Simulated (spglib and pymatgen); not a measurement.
```cif
data_F2O2Y2
_chemical_formula_sum 'Y2 O2 F2'
_space_group_name_H-M_alt 'P4/nmm :1'
_space_group_IT_number 129
_space_group_name_Hall 'P 4ab 2ab -1ab'
_cell_length_a 3.83227
_cell_length_b 3.83227
_cell_length_c 5.44666
_cell_angle_alpha 90.000
_cell_angle_beta 90.000
_cell_angle_gamma 90.000
loop_
_space_group_symop_operation_xyz
  'x, y, z'
  '-y+1/2, x+1/2, z'
  '-x, -y, z'
  'y+1/2, -x+1/2, z'
  'x+1/2, -y+1/2, -z'
  '-y, -x, -z'
  '-x+1/2, y+1/2, -z'
  'y, x, -z'
  '-x+1/2, -y+1/2, -z'
  'y, -x, -z'
  'x+1/2, y+1/2, -z'
  '-y, x, -z'
  '-x, y, z'
  'y+1/2, x+1/2, z'
  'x, -y, z'
  '-y+1/2, -x+1/2, z'
loop_
_atom_site_label
_atom_site_type_symbol
_atom_site_symmetry_multiplicity
_atom_site_Wyckoff_symbol
_atom_site_fract_x
_atom_site_fract_y
_atom_site_fract_z
_atom_site_occupancy
Y1 Y 2 c 0.00000 0.50000 0.28852 1
O1 O 2 b 0.50000 0.50000 0.50000 1
F1 F 2 a 0.00000 0.00000 0.00000 1
```

**Question.** Compute the powder pattern for neutron radiation (λ = 1.5401 Å).

**Answer.** Simulated powder pattern, neutron, λ = 1.5401 Å (kinematic, ideal powder, no thermal factors, coherent scattering alone; the 30 strongest lines at most, above 1 %, up to 2θ = 90°):

```json
[
 {"2θ (°)": "16.26", "I/Imax (%)": "2.2", "hkl": "(001)"},
 {"2θ (°)": "28.45", "I/Imax (%)": "42", "hkl": "(101)"},
 {"2θ (°)": "32.85", "I/Imax (%)": "3.0", "hkl": "(002)"},
 {"2θ (°)": "33.02", "I/Imax (%)": "3.9", "hkl": "(110)"},
 {"2θ (°)": "37.01", "I/Imax (%)": "1.3", "hkl": "(111)"},
 {"2θ (°)": "40.59", "I/Imax (%)": "5.1", "hkl": "(102)"},
 {"2θ (°)": "47.27", "I/Imax (%)": "100", "hkl": "(112)"},
 {"2θ (°)": "47.39", "I/Imax (%)": "55", "hkl": "(200)"},
 {"2θ (°)": "50.19", "I/Imax (%)": "1.7", "hkl": "(003)"},
 {"2θ (°)": "50.43", "I/Imax (%)": "1.1", "hkl": "(201)"},
 {"2θ (°)": "55.98", "I/Imax (%)": "7.6", "hkl": "(103)"},
 {"2θ (°)": "56.20", "I/Imax (%)": "25", "hkl": "(211)"},
 {"2θ (°)": "58.86", "I/Imax (%)": "4.4", "hkl": "(202)"},
 {"2θ (°)": "61.40", "I/Imax (%)": "5.5", "hkl": "(113)"},
 {"2θ (°)": "64.13", "I/Imax (%)": "4.8", "hkl": "(212)"},
 {"2θ (°)": "68.88", "I/Imax (%)": "10", "hkl": "(004)"},
 {"2θ (°)": "69.27", "I/Imax (%)": "30", "hkl": "(220)"},
 {"2θ (°)": "71.51", "I/Imax (%)": "4.0", "hkl": "(203)"},
 {"2θ (°)": "73.76", "I/Imax (%)": "6.2", "hkl": "(104)"},
 {"2θ (°)": "76.32", "I/Imax (%)": "9.8", "hkl": "(213)"},
 {"2θ (°)": "76.51", "I/Imax (%)": "8.3", "hkl": "(301)"},
 {"2θ (°)": "78.53", "I/Imax (%)": "7.1", "hkl": "(114)"},
 {"2θ (°)": "78.81", "I/Imax (%)": "3.0", "hkl": "(222)"},
 {"2θ (°)": "78.90", "I/Imax (%)": "1.9", "hkl": "(310)"},
 {"2θ (°)": "83.49", "I/Imax (%)": "1.7", "hkl": "(302)"},
 {"2θ (°)": "87.86", "I/Imax (%)": "32", "hkl": "(204)"},
 {"2θ (°)": "88.13", "I/Imax (%)": "85", "hkl": "(312)"},
 {"2θ (°)": "89.97", "I/Imax (%)": "1.7", "hkl": "(005)"}
]
```

The structure is the DFT-relaxed one (GGA, GGA+U or r2SCAN) of Materials Project entry mp-10219. Worked out with spglib and pymatgen to 0.01 Å.
